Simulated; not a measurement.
Crystals of one structure type (zinc blende) and one family of elements, relaxed and computed with PBE (plane waves, PAW); HSE06 gaps on those cells.

| crystal | gap (eV) | HSE06 gap (eV) |
|---|---|---|
| GaAs | 0.16 | 1.02 |
| InP | 0.44 | 1.20 |
| BAs | 1.20 | ? |
| BP | 1.25 | 1.97 |
| AlAs | 1.50 | 2.13 |
| GaP | 1.58 | 2.35 |
| AlP | 1.63 | 2.31 |

Q: Fit a straight line to E_g(HSE06) against E_g and predict the withheld value.

A: Least squares on the 6 shown rows: E_g(HSE06) = 0.905 × E_g + (0.841), with a scatter of 0.05. For BAs this gives 1.93. The run itself gave 1.84, further off than the typical scatter, but GaP lies nearly as far from the line, so this miss alone does not mark BAs as a special case.

All cells were relaxed under the symmetry of their starts (and spin orders); stability against distortions was not tested throughout. Spin–orbit coupling is left out wherever it is not named.

Potentials: the later of the program's two PAW sets.
